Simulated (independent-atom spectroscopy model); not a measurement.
Simulated ion backscattering from a thin film (Rutherford cross sections with L'Ecuyer screening, mean atomic weights, no energy loss or resonances); ideal resolution, and atoms about as light as the ion give no peak. Conditions: 2 MeV ⁴He ions, scattering angle 160°.

Task: Which composition gives this spectrum?

```csv
energy (keV),relative intensity
1577,34.6
1760,100.0
```

In this model the signal per atom, relative to the largest, is 0.346 for the peak at 1577, 1.00 for the peak at 1760.

A. ZnSb₂
B. ZnSb
C. ZnSb₃
D. Zn₂Sb

Result: B. Assignments: 1577 Zn, 1760 Sb. Intensity over signal per atom gives Zn 34.6/0.346 ≈ 100, Sb 100.0/1.00 ≈ 100, in the ratio 1 : 1.
